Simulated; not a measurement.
A starting guess for TeO₂:

```xyz
3
Lattice="0.0000 2.6235 2.6235 2.6235 0.0000 2.6235 2.6235 2.6235 0.0000" Properties=species:S:1:pos:R:3 pbc="T T T"
Te     0.0000     0.0000     0.0000
O      1.3118     1.3118     1.3118
O      3.9353     3.9353     3.9353
```

### Question
What pressure does PBE in a plane-wave PAW code find here?

### Answer
15.0 GPa.

### Question
Cell and atoms are relaxed under the start's symmetry. What changes?

### Answer
The volume grows by 8.1 % and the energy changes by -43 meV/atom; space group Fm-3m. Structure at the end of this first relaxation, on a coarse k-mesh:
```xyz
3
Lattice="0.0000 2.6926 2.6926 2.6926 0.0000 2.6926 2.6926 2.6926 0.0000" Properties=species:S:1:pos:R:3 pbc="T T T"
Te     0.0000     0.0000     0.0000
O      1.3463     1.3463     1.3463
O      4.0389     4.0389     4.0389
```

The cell is a constructed one: a structure type filled with these elements; neither database checked (COD, Materials Project) lists it. COD files the formula under space group No. 19, 61, 92, 136, so this cell is another polymorph or a model. Whether it is the stable phase at ambient conditions was not checked. Symmetry was held in the PBE relaxation; whether a distortion lowers the energy is not shown. Spin–orbit coupling is left out wherever it is not named.

Potentials: the later of the program's two PAW sets.
